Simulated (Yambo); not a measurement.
# Optical response of MoSe2 monolayer

```xyz
3
Lattice="3.2834 0.0000 0.0000 -1.6417 2.8435 0.0000 0.0000 0.0000 16.3000" Properties=species:S:1:pos:R:3 pbc="T T T"
Se     0.0000     1.8957    -1.6750
Se     0.0000     1.8957     1.6750
Mo     1.6417     0.9478     0.0000
```

Yambo, RPA with local fields on PBE bands; 24×24×1 mesh, 59 bands, 2 Ry local-field block, 0.2 eV broadening; field along x.

| E (eV) | Im α (Å) | Re α (Å) | Im α, independent particles |
|---|---|---|---|
| 0.0 | 0.00 | 7.91 | 0.00 |
| 0.5 | 0.19 | 8.13 | 0.21 |
| 1.0 | 0.53 | 8.93 | 0.60 |
| 1.5 | 1.99 | 10.7 | 2.34 |
| 2.0 | 5.01 | 11.5 | 5.91 |
| 2.5 | 11.2 | 7.66 | 11.4 |
| 3.0 | 9.95 | 5.92 | 9.90 |
| 3.5 | 9.95 | 0.59 | 9.48 |
| 4.0 | 8.40 | -0.85 | 8.60 |
| 4.5 | 6.05 | -1.50 | 6.46 |
| 5.0 | 5.02 | -1.62 | 5.53 |
| 5.5 | 4.44 | -1.31 | 4.95 |
| 6.0 | 4.46 | -2.22 | 4.49 |
| 6.5 | 2.41 | -2.42 | 2.44 |
| 7.0 | 1.92 | -1.57 | 1.99 |
| 7.5 | 1.70 | -1.16 | 1.74 |
| 8.0 | 1.65 | -0.87 | 1.72 |
| 8.5 | 1.36 | -0.53 | 1.47 |
| 9.0 | 1.51 | -0.12 | 1.76 |
| 9.5 | 2.10 | 0.19 | 2.64 |
| 10.0 | 2.36 | -0.62 | 2.92 |
| 10.5 | 2.05 | -0.85 | 2.45 |
| 11.0 | 2.01 | -1.04 | 2.27 |
| 11.5 | 1.66 | -1.26 | 1.87 |
| 12.0 | 1.32 | -1.30 | 1.46 |
| 12.5 | 1.26 | -0.98 | 1.45 |
| 13.0 | 1.16 | -1.17 | 1.30 |
| 13.5 | 0.90 | -1.07 | 1.02 |
| 14.0 | 0.85 | -0.96 | 1.00 |
| 14.5 | 0.74 | -0.94 | 0.86 |
| 15.0 | 0.78 | -0.88 | 0.92 |
| 15.5 | 0.66 | -0.90 | 0.69 |
| 16.0 | 0.56 | -0.85 | 0.60 |
| 16.5 | 0.47 | -0.73 | 0.58 |
| 17.0 | 0.59 | -0.63 | 0.46 |
| 17.5 | 0.61 | -0.69 | 0.39 |
| 18.0 | 0.55 | -0.80 | 0.30 |

α is the in-plane polarisability per area of the layer, a length; absorbance is 4πω Im α/c. Structure narrower than a few tenths of an eV can come from the finite k mesh. Convergence of the RPA response with its 24×24×1 mesh was not tested. No excitonic effects at this level.

Spin-orbit coupling is not included.

Geometry relaxed with PBE+D3(BJ).

The potentials are those of PseudoDojo's stringent table.
